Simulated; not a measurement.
A bilayer cut from bulk As (A7 type, space group R-3m), in the bulk's stacking and in-plane cell, with 15 Å of vacuum. The upper layer (atoms 3 to 4) slides over the lower.

```yaml
crystal:
  lattice:
    - [3.78346, 0.00000, 0.00000]
    - [1.89173, 3.27657, 0.00000]
    - [0.00000, 0.00000, 19.65592]
  atoms:
    - { symbol: As, position: [0.66667, 0.66667, 0.37930] }
    - { symbol: As, position: [0.00000, 0.00000, 0.44576] }
    - { symbol: As, position: [0.33333, 0.33333, 0.55424] }
    - { symbol: As, position: [0.66667, 0.66667, 0.62070] }
```

In-plane vectors a = (3.783, 0.000) Å, b = (1.892, 3.277) Å, area 12.40 Å². The shift is s times the vector a (length 3.783 Å), so s = 1 restores the start. Atoms relax along the normal only. γ = [E(shift) − E(0)] / area.

Level of theory: PBE-D3(BJ) (plane waves to 420 eV, PAW, scalar-relativistic). k mesh 10×10×1 (Γ-centred), Fermi-Dirac smearing 0.05 eV. Energies are extrapolated to zero smearing. As was relaxed with its symmetry unable to fall. γ is measured from zero shift. The last digit holds for this mesh only.

```
s      γ (mJ/m²)
-----  ---------
0.000          0
0.083   withheld
0.167        178
0.250        282
0.333        337
0.417        362
0.500        370
0.583        362
0.667        337
0.750        282
0.833        178
0.917   withheld
```

Fit a Fourier form (three harmonics of 1 − cos and sin) to the given rows and predict γ at s = 0.917.

Least squares on the 10 given rows: γ = (176.4)·[1 − cos(2πs)] + (48.4)·[1 − cos(4πs)] + (8.7)·[1 − cos(6πs)], in mJ/m²; root-mean-square residual 0.2 mJ/m². At 0.917 the fit gives 57 mJ/m²; the calculation gives 56 mJ/m², so the interpolation is off by 1 (+1.8 %). 

(The slope of γ gives the shear force per area between the displaced halves; near zero shift its curvature is an elastic stiffness.)
